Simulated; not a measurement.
HfC:
```xyz
2
Lattice="0.0000 2.4980 2.4980 2.4980 0.0000 2.4980 2.4980 2.4980 0.0000" Properties=species:S:1:pos:R:3 pbc="T T T"
Hf     0.0000     0.0000     0.0000
C      1.2490     1.2490     1.2490
```

Relaxed with PBEsol. Special points in fractions of this cell's reciprocal vectors: Γ (0.000, 0.000, 0.000); X (0.500, 0.000, 0.500); U (0.625, 0.250, 0.625); K (0.375, 0.375, 0.750); L (0.500, 0.500, 0.500); W (0.500, 0.250, 0.750).

List the band energies nearest the valence-band maximum at these points for DFT-PBEsol with spin–orbit coupling with PAW potentials.

In eV from the valence-band maximum; about four levels below and three above (degenerate sets whole), none deeper than 8.9 eV; points with the same levels are listed once.

```json
[
 {"k": "Γ", "below": "-2.50 -2.50 -2.50 -2.50 -2.41 -2.41", "above": "3.28 3.28 3.52 3.52 3.52 3.52"},
 {"k": "X", "below": "-0.49 -0.49 0.00 0.00", "above": "0.44 0.44 4.35 4.35"},
 {"k": "U", "below": "-1.55 -1.07 -0.73 -0.63", "above": "0.46 0.55 3.86"},
 {"k": "L", "below": "-1.90 -1.90 -1.81 -1.81", "above": "3.74 3.74 4.31 4.31"},
 {"k": "W", "below": "-2.13 -2.13 -0.36 -0.08", "above": "0.08 0.36 3.32"}
]
```

Space group F-43m (zinc blende). The start of the workflow was typed in or built on a structure type; neither database checked (COD, Materials Project) lists it. It is not the phase usual at ambient conditions (space group No. 225). The cell was relaxed with PBEsol under the symmetry of its start; whether a distortion lowers the energy is not shown. No spin polarisation was allowed.

Potentials: the earlier of the program's two PAW sets. The files were generated under PBE; for other functionals the program regenerates the frozen cores, and for LDA and PBEsol the local potential too.
